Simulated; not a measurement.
Input file of a DFT run on PaGa with the program:

```yaml
crystal:
  lattice:
    - [3.2465587085, 0.0, 0.0]
    - [0.0, 3.2465587085, 0.0]
    - [0.0, 0.0, 4.36609405]
  atoms:
    - { symbol: Pa, position: [0.0, 0.0, 0.0], spin: 0.05 }
    - { symbol: Ga, position: [0.5, 0.5, 0.5] }
basis:
  ecutwfc: 420
  ecutrho_ratio: 4
kpoints:
  mp_grid: { grid: [10, 10, 8] }
hamiltonian:
  xc: pbe
scf:
  occupations: { method: gaussian, width: 0.05 }
output:
  forces: true
  stress: true
  eigenvalues: true
  populations: true
magnetization:
  spin_polarized: true
relax:
  f_tol: 0.01
  max_steps: 40
  cell: { stress_tol: 0.1, fix: [volume] }
```

The structure was built from a prototype; whether the compound forms in it isn't claimed.

Output, machine lines left out:

```
band count auto-derived: 23 (N_el = 26.0; filled up to band 13; 18 by the electrons, moments and atoms)
Pseudopotentials: kind: paw
Pseudopotential: Pa, paw, valence charge 13, recommended cutoff 420 eV (normal), Pa.paw
Pseudopotential: Ga, paw, valence charge 13, recommended cutoff 420 eV (normal), Ga.paw
Crystal: 2 atoms, lattice volume = 46.019 Å³
Basis set: ecut = 420 eV, 895 PW (Γ), exchange–correlation on 48×48×60 points (8 copies of the dense FFT grid, shifted against one another)
Bands: 23, of which v1, the nominal top of the filled ones, is band 13 counted from 1 (12 counted from 0)
Symmetry: 16 space group operations
Space group: P4/mmm (ITA 123), of the structure as read, at distance tolerance 3.6e-5 Å
Magnetic group: BNS 123.339 (UNI 999), of the structure as read, at distance tolerance 3.6e-5 Å
k-points: 105 of 800
Initial density: superposition of atomic densities (chi_scale 0.1, normalization cell)
Starting moments: Σ|m| = 0.05 μB on 1 of 2 sites
Initial wavefunctions: pseudopotential atomic-orbital guess
Functional: x = pbe(κ = 0.804, μ = 0.21951), c = pbe(β = 0.06672)
```

SCF trace (energy estimate counted from the last row; the run made several SCF loops, for ionic steps, more bands or searches for a lower state, numbered loop.iteration):
```
iteration   ΔE (eV)  density residual (eV)
      1.1    -0.464                 1.03e0
      1.2    -0.248                5.76e-1
      1.3    -0.007                3.73e-2
      1.4     0.016                7.91e-3
      1.5   4.3e-03                3.31e-3
      1.6   4.2e-04                5.48e-4
      1.7   2.1e-04                8.70e-6
      1.8   2.1e-04                7.85e-7
      1.9   2.1e-04                1.01e-7
     1.10   2.1e-04                8.46e-9
     1.11   2.1e-04                7.55e-8
     1.12   2.1e-04               9.92e-10
     1.13   2.1e-04                1.28e-9
        …         …                      …
      3.3  -2.0e-06               7.29e-10
      3.4     0.000               2.12e-10
      3.5     0.000               1.01e-11
      3.6     0.000               4.98e-12
```

```
SCF converged after 6 iterations
Magnetization:  0.0000 μB (13.0000 up, 13.0000 down)
Absolute magnetization: 0.0000 μB (∫|ρ↑−ρ↓|, with the PAW one-centre terms)
Per-site moments (μB) at R_I (Å): [(0.00000, 1.30581), (0.00000, 1.30581)]
Free energy (F): -17431.322302 eV
E sigma→0 (E₀):  -17431.320118 eV
Entropy (-TS):   -0.004367 eV (-2.183 meV/atom)
Fermi energy:    14.870685 eV
--- Per-component energies (eV) ---
  E_band       = 26.307675
  E_kinetic    = 362.497704
  E_local      = -2164.061801  (includes V_loc(G=0)·N_el)
  E_nonlocal   = 612.405510
  E_hartree    = 979.722918
  E_xc         = -304.134009
  E_vxc        = -236.196459  (∫ρ·V_xc dr)
  E_paw        = -14446.626913  (= ΣΔE_a)
  E_vpaw       = -507.782985  (= ΣTr[D̂ρ^β])
  E_aug_tail   = -0.000118  (compensation charges beyond the density's cutoff)
  E_ewald      = -2471.121226
  E_smearing   = -0.004367  (= −TS)
--- Forces (eV/Å), atoms counted from 1 ---
  atom   1  Pa     0.00000000     0.00000000     0.00000000
  atom   2  Ga     0.00000000     0.00000000     0.00000000
--- Stress (GPa, compression-positive) ---
       -5.602776       0.000000       0.000000
        0.000000      -5.602776       0.000000
        0.000000       0.000000      -5.655324
  P = ⅓ Tr σ = -5.6203 GPa (-56.203 kbar)
--- Relaxed structure (2 steps of the walk, 2 accepted, 1 SCFs on fresh bases) ---
  F+E_penalty+E_count = -17431.32230161 eV   max|allowed force component| = 2.505e-29 eV/Å   (the final SCF, on the basis selected at the relaxed cell)
  cell:  # Å, volume = 46.0193 Å³
    - [3.25222, 0.00000, 0.00000]
    - [0.00000, 3.25222, 0.00000]
    - [0.00000, 0.00000, 4.35091]
  atoms:
    - { symbol: Pa, position: [0.00000, 0.00000, 0.00000] }
    - { symbol: Ga, position: [0.50000, 0.50000, 0.50000] }
--- Löwdin populations: 2 sites ---
  site symbol       q [e]    m [muB]
     0     Pa     13.0614     0.0000
     1     Ga     12.9114     0.0000
```

In short (PBE): energy lowered by 0.1 meV/atom, pressure -5.6 GPa, gap on the mesh zero (metallic), no spin moment left.

No spin–orbit coupling, a notable omission for heavy elements.

Cost: of two timed runs behind this (inputs of 2 atoms), the shorter needed 11 s of wall time and the longer 17 s, on 2 threads (processor not recorded). Of these: PBE fixed-volume relaxation, 17 s. The program was a development build.
